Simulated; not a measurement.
AlAs (zinc blende, F-43m), a = b = c = 5.676 Å, α = β = γ = 90.00°; the cell used has 2 atoms.

Relaxed with r²SCAN.

Task: Decompose the optical modes at the zone centre into irreducible representations, and say which are infrared and Raman allowed.

Result: Point group -43m: Γ_opt = T2. Infrared: T2. Raman: T2.

Task: Assign frequencies (DFPT, plane-wave PAW r²SCAN; without the LO–TO term).

Result: T2 358 cm⁻¹.

The r²SCAN relaxation kept the symmetry of its start.

Potentials: the earlier of the program's two PAW sets. The files were generated under PBE; for other functionals the program regenerates the frozen cores, and for LDA and PBEsol the local potential too.
